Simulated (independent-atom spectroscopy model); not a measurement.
**X-ray reflectivity of Pd / AlAs / Al₂O₃**

Calculated: specular X-ray reflectivity by Parratt recursion with Névot-Croce roughness and Henke factors; no beam divergence or background; θ is the grazing angle of incidence, not 2θ. Photon energy 8047.8 eV; layers from the top.

```csv
layer,density (g/cm³),thickness (nm),roughness of its top (nm)
Pd,11.75,1.95,0.42
AlAs,3.53,8.22,0.13
Al₂O₃,3.95,substrate,0.45
```

(θ (°), log₁₀ R): (0.100, -0.02), (0.150, -0.03), (0.200, -0.05), (0.250, -0.08), (0.300, -0.84), (0.350, -0.86), (0.400, -0.91), (0.450, -1.01), (0.500, -1.15), (0.550, -1.30), (0.600, -1.45), (0.650, -1.56), (0.700, -1.64), (0.750, -1.70), (0.800, -1.76), (0.850, -1.83), (0.900, -1.91), (0.950, -2.01), (1.000, -2.12), (1.050, -2.22), (1.100, -2.32), (1.150, -2.39), (1.200, -2.46), (1.250, -2.53), (1.300, -2.60), (1.350, -2.69), (1.400, -2.79), (1.450, -2.91), (1.500, -3.03), (1.550, -3.14), (1.600, -3.25), (1.650, -3.35), (1.700, -3.44), (1.750, -3.54), (1.800, -3.65), (1.850, -3.79), (1.900, -3.95), (1.950, -4.13), (2.000, -4.32), (2.050, -4.52), (2.100, -4.72), (2.150, -4.90), (2.200, -5.05), (2.250, -5.15), (2.300, -5.18), (2.350, -5.14), (2.400, -5.07), (2.450, -5.00), (2.500, -4.94), (2.550, -4.90)

The reflectivity stays below one half from 0.3° on. Away from its ends the grid shows 1 minimum deeper than 0.02 in log₁₀ R, and log₁₀ R is -4.9 at 2.55°.
